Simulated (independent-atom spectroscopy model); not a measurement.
Simulated: specular X-ray reflectivity by Parratt recursion with Névot-Croce roughness and Henke factors; no beam divergence or background; θ is the grazing angle of incidence, not 2θ. Photon energy 8047.8 eV (λ = 1.5406 Å).

**Question.** A film of HfO₂ lies on GaAs (density 5.32 g/cm³, roughness 0.33 nm). What thickness, density and surface roughness give this curve?

(θ (°), log₁₀ R): (0.100, -0.02), (0.150, -0.03), (0.200, -0.04), (0.250, -0.05), (0.300, -0.09), (0.350, -0.26), (0.400, -0.49), (0.450, -0.83), (0.500, -1.30), (0.550, -1.91), (0.600, -2.39), (0.650, -2.31), (0.700, -2.21), (0.750, -2.24), (0.800, -2.38), (0.850, -2.64), (0.900, -3.04), (0.950, -3.61), (1.000, -3.98), (1.050, -3.66), (1.100, -3.44), (1.150, -3.39), (1.200, -3.46), (1.250, -3.64), (1.300, -3.96), (1.350, -4.51), (1.400, -5.88), (1.450, -5.21), (1.500, -4.61), (1.550, -4.41), (1.600, -4.38), (1.650, -4.47), (1.700, -4.66), (1.750, -4.98), (1.800, -5.43), (1.850, -5.78), (1.900, -5.57), (1.950, -5.33), (2.000, -5.22), (2.050, -5.22)

**Answer.** The curve was made with thickness 9.76 nm, density 8.83 g/cm³ and roughness 0.8 nm. In a fit the fringe spacing fixes the thickness, the fringe contrast, and the critical angle where the film's is the higher one, the density, and the decay at high angle the roughness. Three successive clear minima on this grid, from 1° to 1.85°, give λ/(2Δsin θ) ≈ 10 nm without a refraction correction.
